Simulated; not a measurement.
A run. Input:

Input:
```yaml
crystal:
  lattice:
    - [4.0905297781, 0.0, 0.0]
    - [0.0, 4.0905297781, 0.0]
    - [0.0, 0.0, 4.0940382913]
  atoms:
    - { symbol: Ta, position: [0.5, 0.5, 0.5] }
    - { symbol: Ba, position: [0.0, 0.0, 0.0] }
    - { symbol: O, position: [0.0, 0.5, 0.5] }
    - { symbol: O, position: [0.5, 0.0, 0.5] }
    - { symbol: O, position: [0.5, 0.5, 0.0] }
kpoints:
  mp_grid: { grid: [10, 10, 10] }
hamiltonian:
  xc: r2scan
  pseudopotentials: { paw: { folder: ./paw }, kind: paw }
scf:
  occupations: { method: gaussian, width: 0.05 }
relax:
  f_tol: 0.002
  max_steps: 60
  cell: { stress_tol: 0.015 }
output: { eigenvalues: true }
```

Output (shortened):

```
Pseudopotential: Ta, paw, valence charge 13
Pseudopotential: Ba, paw, valence charge 10
Pseudopotential: O, paw, valence charge 6
Functional definition: r2SCAN
Crystal: 5 atoms, lattice volume = 68.503 Å³
Basis set: ecut = 500 eV, 1743 PW (Γ), exchange–correlation on 120×120×120 points (64 copies of the dense FFT grid, shifted against one another)
Bands: 26, of which v1, the nominal top of the filled ones, is band 21 counted from 1 (20 counted from 0)
Symmetry: 16 space group operations
Space group: P4/mmm (ITA 123), of the structure as read, at distance tolerance 4.1e-5 Å
k-points: 126 of 1000
SCF iter   1: F=—  HF=-17623.133947 eV  |F-HF|=—  |Δ(HF+E_count)|=         —  Δρ=4.97e-2  dr2=1.36e0  dr2_τ=1.29e-1  ethr=3.10e-3  ⟨swp⟩=8.3  Hψ=18638  notcnv=0
preconditioner: auto → Kerker (q_TF=auto, 2.505 Å⁻¹)
SCF iter   2: F=—  HF=-17623.449410 eV  |F-HF|=—  |Δ(HF+E_count)|=   3.15e-1  Δρ=2.63e-2  dr2=5.79e-1  dr2_τ=2.24e-2  ethr=3.10e-3  ⟨swp⟩=2.5  Hψ=5884  notcnv=0  defer=146
SCF iter   3: F=—  HF=-17623.488683 eV  |F-HF|=—  |Δ(HF+E_count)|=   3.93e-2  Δρ=1.50e-2  dr2=1.43e-1  dr2_τ=2.65e-2  ethr=1.41e-3  ⟨swp⟩=2.5  Hψ=5793  notcnv=0  defer=150
SCF iter   4: F=—  HF=-17623.459060 eV  |F-HF|=—  |Δ(HF+E_count)|=   2.96e-2  Δρ=3.34e-3  dr2=1.09e-2  dr2_τ=3.56e-4  ethr=3.49e-4  ⟨swp⟩=3.0  Hψ=6100  notcnv=0  defer=150
SCF iter   5: F=—  HF=-17623.459891 eV  |F-HF|=—  |Δ(HF+E_count)|=   8.31e-4  Δρ=1.13e-3  dr2=5.97e-4  dr2_τ=7.41e-5  ethr=2.66e-5  ⟨swp⟩=2.1  Hψ=5830  notcnv=0  defer=149
SCF iter   6: F=—  HF=-17623.460066 eV  |F-HF|=—  |Δ(HF+E_count)|=   1.75e-4  Δρ=1.74e-4  dr2=2.28e-5  dr2_τ=1.26e-6  ethr=1.46e-6  ⟨swp⟩=2.1  Hψ=5152  notcnv=0  defer=149
SCF iter   7: F=—  HF=-17623.460072 eV  |F-HF|=—  |Δ(HF+E_count)|=   6.15e-6  Δρ=5.78e-5  dr2=2.20e-6  dr2_τ=2.10e-7  ethr=5.56e-8  ⟨swp⟩=2.5  Hψ=5612  notcnv=0  defer=149
SCF iter   8: F=—  HF=-17623.460072 eV  |F-HF|=—  |Δ(HF+E_count)|=   2.83e-7  Δρ=1.49e-5  dr2=1.36e-7  dr2_τ=1.13e-8  ethr=5.37e-9  ⟨swp⟩=2.0  Hψ=4922  notcnv=0  defer=149
SCF iter   9: F=-17623.460072 eV  HF=-17623.460072 eV  |F-HF|=2.87e-8  |Δ(HF+E_count)|=   4.94e-9  Δρ=9.42e-6  dr2=4.52e-8  dr2_τ=5.34e-9  ethr=2.44e-10  ⟨swp⟩=11.5  Hψ=15956  notcnv=0
SCF 1 converged in 9 iterations: F = -17623.460072 eV  dr2 = 4.52e-8
relax step   1: F+E_penalty+E_count = -17623.46007184 eV  Δ(F+E_penalty+E_count) = +0.000e0 eV  max|allowed force component| = 0.0 eV/Å  Δτ_max = 0.0000 Å  P = -0.096 GPa  Ω = 68.503 Å³  (9 SCF iters, dr2 threshold 1.00e-7 eV, accepted)
Crystal: 5 atoms, lattice volume = 68.453 Å³
iter 1 solved again at ethr=1.06e-8 eV; its pass at ethr=3.10e-3 eV (dr2=4.35e-6 eV) is discarded
SCF iter   1: F=—  HF=-17623.460102 eV  |F-HF|=—  |Δ(HF+E_count)|=         —  Δρ=8.72e-5  dr2=4.32e-6  dr2_τ=2.56e-5  ethr=1.06e-8  ⟨swp⟩=2.5  Hψ=19166  notcnv=0
preconditioner: auto → Kerker (q_TF=auto, 2.505 Å⁻¹)
SCF iter   2: F=—  HF=-17623.460127 eV  |F-HF|=—  |Δ(HF+E_count)|=   2.54e-5  Δρ=6.23e-5  dr2=2.21e-6  dr2_τ=7.27e-8  ethr=1.05e-8  ⟨swp⟩=2.0  Hψ=5769  notcnv=0
SCF iter   3: F=—  HF=-17623.460127 eV  |F-HF|=—  |Δ(HF+E_count)|=   1.20e-7  Δρ=4.80e-5  dr2=1.43e-6  dr2_τ=2.13e-7  ethr=5.39e-9  ⟨swp⟩=2.0  Hψ=5117  notcnv=0
SCF iter   4: F=—  HF=-17623.460127 eV  |F-HF|=—  |Δ(HF+E_count)|=   2.53e-7  Δρ=1.43e-5  dr2=2.21e-7  dr2_τ=8.75e-9  ethr=3.50e-9  ⟨swp⟩=2.0  Hψ=4504  notcnv=0
SCF iter   5: F=-17623.460127 eV  HF=-17623.460127 eV  |F-HF|=8.89e-9  |Δ(HF+E_count)|=   2.20e-8  Δρ=4.66e-6  dr2=2.61e-8  dr2_τ=6.78e-10  ethr=3.69e-10  ⟨swp⟩=4.6  Hψ=11252  notcnv=0
SCF 2 converged in 5 iterations: F = -17623.460127 eV  dr2 = 2.61e-8
relax step   2: F+E_penalty+E_count = -17623.46012697 eV  Δ(F+E_penalty+E_count) = -5.513e-5 eV  max|allowed force component| = 0.0 eV/Å  Δτ_max = 0.0000 Å  P = +0.045 GPa  Ω = 68.453 Å³  energy of the carried Pulay correction = +2.228e-5 eV  (5 SCF iters, …
Crystal: 5 atoms, lattice volume = 68.467 Å³
iter 1 solved again at ethr=1.52e-9 eV; its pass at ethr=3.10e-3 eV (dr2=6.25e-7 eV) is discarded
SCF iter   1: F=—  HF=-17623.460123 eV  |F-HF|=—  |Δ(HF+E_count)|=         —  Δρ=2.97e-5  dr2=6.40e-7  dr2_τ=2.39e-6  ethr=1.52e-9  ⟨swp⟩=2.6  Hψ=19174  notcnv=0
preconditioner: auto → Kerker (q_TF=auto, 2.505 Å⁻¹)
SCF iter   2: F=—  HF=-17623.460126 eV  |F-HF|=—  |Δ(HF+E_count)|=   2.27e-6  Δρ=2.15e-5  dr2=3.57e-7  dr2_τ=8.35e-9  ethr=1.52e-9  ⟨swp⟩=2.0  Hψ=5693  notcnv=0
SCF iter   3: F=—  HF=-17623.460126 eV  |F-HF|=—  |Δ(HF+E_count)|=   4.07e-8  Δρ=1.68e-5  dr2=1.85e-7  dr2_τ=2.58e-8  ethr=8.70e-10  ⟨swp⟩=2.0  Hψ=5149  notcnv=0
SCF iter   4: F=—  HF=-17623.460126 eV  |F-HF|=—  |Δ(HF+E_count)|=   3.04e-8  Δρ=5.68e-6  dr2=3.26e-8  dr2_τ=1.36e-9  ethr=4.50e-10  ⟨swp⟩=2.1  Hψ=4411  notcnv=0
SCF iter   5: F=-17623.460126 eV  HF=-17623.460126 eV  |F-HF|=8.73e-10  |Δ(HF+E_count)|=   2.96e-9  Δρ=2.04e-6  dr2=3.55e-9  dr2_τ=1.12e-10  ethr=2.88e-11  ⟨swp⟩=2.8  Hψ=12332  notcnv=0
SCF 3 converged in 5 iterations: F = -17623.460126 eV  dr2 = 3.55e-9
relax step   3: F+E_penalty+E_count = -17623.46012564 eV  Δ(F+E_penalty+E_count) = +1.334e-6 eV  max|allowed force component| = 0.0 eV/Å  Δτ_max = 0.0000 Å  P = +0.007 GPa  Ω = 68.467 Å³  energy of the carried Pulay correction = +1.622e-5 eV  (5 SCF iters, …
Crystal: 5 atoms, lattice volume = 68.467 Å³
iter 1 solved again at ethr=7.05e-8 eV; its pass at ethr=3.10e-3 eV (dr2=2.89e-5 eV) is discarded
SCF iter   1: F=—  HF=-17623.460118 eV  |F-HF|=—  |Δ(HF+E_count)|=         —  Δρ=2.62e-6  dr2=3.73e-9  dr2_τ=7.24e-10  ethr=7.05e-8  ⟨swp⟩=3.3  Hψ=25956  notcnv=0
preconditioner: auto → Kerker (q_TF=auto, 2.505 Å⁻¹)
SCF iter   2: F=—  HF=-17623.460119 eV  |F-HF|=—  |Δ(HF+E_count)|=   1.11e-6  Δρ=1.64e-6  dr2=2.11e-9  dr2_τ=9.27e-11  ethr=9.11e-12  ⟨swp⟩=3.1  Hψ=7191  notcnv=0
SCF iter   3: F=—  HF=-17623.460119 eV  |F-HF|=—  |Δ(HF+E_count)|=  4.73e-11  Δρ=6.86e-7  dr2=3.58e-10  dr2_τ=9.70e-11  ethr=5.15e-12  ⟨swp⟩=2.6  Hψ=5788  notcnv=0
SCF iter   4: F=—  HF=-17623.460119 eV  |F-HF|=—  |Δ(HF+E_count)|=  6.91e-11  Δρ=4.29e-7  dr2=5.93e-11  dr2_τ=6.77e-12  ethr=1.00e-12  ⟨swp⟩=2.8  Hψ=5280  notcnv=0
SCF iter   5: F=—  HF=-17623.460119 eV  |F-HF|=—  |Δ(HF+E_count)|=    0.00e0  Δρ=1.34e-7  dr2=1.03e-11  dr2_τ=2.54e-12  ethr=1.00e-12  ⟨swp⟩=1.0  Hψ=3276  notcnv=0
SCF iter   6: F=-17623.460119 eV  HF=-17623.460119 eV  |F-HF|=1.46e-11  |Δ(HF+E_count)|=  1.09e-11  Δρ=3.38e-8  dr2=3.43e-13  dr2_τ=5.15e-14  ethr=1.00e-12  ⟨swp⟩=6.3  Hψ=14662  notcnv=0
SCF 4 converged in 6 iterations: F = -17623.460119 eV  dr2 = 3.43e-13
relax step   4: F+E_penalty+E_count = -17623.46011879 eV  Δ(F+E_penalty+E_count) = +6.844e-6 eV  max|allowed force component| = 0.0 eV/Å  Δτ_max = 0.0000 Å  P = +0.007 GPa  Ω = 68.467 Å³  stress off target by 1.05e-2 GPa  SCF on the basis re-selected at this …
basis re-selected at this cell: Δ(F+E_penalty+E_count) = +6.844e-6 eV, ΔP = +0.000 GPa vs the last step
the relaxation is at rest under the 16 symmetry operations that the run kept from its start: a minimum is not shown …
SCF converged after 6 iterations
Free energy (F): -17623.460119 eV
Harris-Foulkes:  -17623.460119 eV  (|F-HF|=1.46e-11)
Internal energy: -17623.458191 eV  (E = F + TS)
E sigma→0 (E₀):  -17623.459155 eV
Entropy (-TS):   -0.001928 eV (-0.386 meV/atom)
Fermi energy:    14.912625 eV
--- Per-component energies (eV) ---
  E_band       = -155.327945
  E_kinetic    = 1064.869689
  E_local      = -1991.631369  (includes V_loc(G=0)·N_el)
  E_nonlocal   = 237.803986
  E_hartree    = 741.851187
  E_xc         = -704.951848
  E_vxc        = -708.605385  (∫ρ·V_xc dr)
  E_paw        = -14051.615436  (= ΣΔE_a)
  E_vpaw       = -280.698358  (= ΣTr[D̂ρ^β])
  E_aug_tail   = 0.000833  (compensation charges beyond the density's cutoff)
  E_vtau       = 39.230286  (kinetic-family band-sum trace: ∫τ·v_τ [+ j·A + Jᵃ·Aᵃ] dr)
  E_ewald      = -2919.003290
  E_core_change = -0.781942  (= ΣΔE_core)
  E_smearing   = -0.001928  (= −TS)
  E_closure    =  0.000000  (closes the sum)
  Σ components = -17623.460119   (vs F -17623.460119, Δ=0.00e0)
  [band-id]    e_kinetic+e_local+e_nonlocal+2·e_hartree+e_vxc+e_vpaw+e_augmentation_tail+e_vtau = -155.327943   (vs E_band -155.327945, Δ=1.18e-6)
--- Forces (eV/Å), atoms counted from 1 ---
  atom   1  Ta     0.00000000     0.00000000     0.00000000
  atom   2  Ba     0.00000000     0.00000000     0.00000000
  atom   3  O      0.00000000     0.00000000     0.00000000
  atom   4  O      0.00000000     0.00000000     0.00000000
  atom   5  O      0.00000000     0.00000000     0.00000000
  max |Σ_I F_I| component: 0.0 eV/Å
--- Stress (GPa, compression-positive) ---
        0.010533       0.000000       0.000000
        0.000000       0.010533       0.000000
        0.000000       0.000000      -0.000737
  P = ⅓ Tr σ = 0.0068 GPa (0.068 kbar)
--- Band table (eV; the first three rows and the last of 126) ---
  k-point 0: bands = ["-57.0303", "-22.9372", "-22.9372", "-22.9371", "-14.8427", "-7.4165", "-6.9035", "-6.9032", "0.3810", "0.3812", "0.3812", "8.5308", "8.5309", "8.5309", "9.3420", "9.3422", "9.3422", "10.1883", "10.1883", "10.1883", "13.7264", "13.7264", …
  k-point 1: bands = ["-57.0303", "-22.9459", "-22.9369", "-22.9369", "-14.8327", "-7.4084", "-6.9013", "-6.8637", "0.3919", "0.3919", "0.4059", "8.3081", "8.5047", "8.5047", "9.2312", "9.2312", "9.2712", "9.9164", "10.1266", "10.1266", "13.7528", "13.9924", …
  k-point 2: bands = ["-57.0303", "-22.9686", "-22.9361", "-22.9361", "-14.8064", "-7.4247", "-6.8954", "-6.7153", "0.4204", "0.4204", "0.4711", "7.6657", "8.4246", "8.4246", "8.9779", "8.9779", "9.0964", "9.4004", "9.9973", "9.9973", "13.8240", "14.6574", …
  k-point 125: bands = ["-57.0297", "-23.0183", "-23.0183", "-23.0181", "-14.6276", "-6.2065", "-6.2065", "-6.2064", "-0.2565", "-0.2565", "-0.2564", "5.4946", "6.0506", "6.0511", "7.8400", "7.8405", "7.8405", "10.4243", "10.4243", "10.4244", "17.6544", …
--- Relaxed structure (3 steps of the walk, 3 accepted, 1 SCFs on fresh bases) ---
  F+E_penalty+E_count = -17623.46011879 eV   max|allowed force component| = 0.0 eV/Å   (the final SCF, on the basis selected at the relaxed cell)
  cell:  # Å, volume = 68.4670 Å³
    - [4.090919204582259, 0.0, 0.0]
    - [0.0, 4.090919204582259, 0.0]
    - [0.0, 0.0, 4.091094517649603]
  atoms:
    - { symbol: Ta, position: [0.5, 0.5, 0.5000000000000001] }
    - { symbol: Ba, position: [0.0, 0.0, 0.0] }
    - { symbol: O, position: [0.0, 0.5, 0.5000000000000001] }
    - { symbol: O, position: [0.5, 0.0, 0.5000000000000001] }
    - { symbol: O, position: [0.5, 0.5, 0.0] }
```

Cost: very roughly 3 core-minutes on shared cores.

Space group Pm-3m (cubic perovskite). The start of the workflow was typed in or built on a structure type; the Crystallography Open Database copy checked does not list it. Whether it is the stable phase at ambient conditions was not checked. The cell was relaxed with r²SCAN under the symmetry of its start; its stability against distortions is not shown here. No spin polarisation was allowed. Scalar-relativistic: spin–orbit coupling is off unless named, which matters more the heavier the elements.

Potentials: the earlier of the program's two PAW sets. The files were generated under PBE; for other functionals the program regenerates the frozen cores, and for LDA and PBEsol the local potential too.

The program is a plane-wave DFT code.
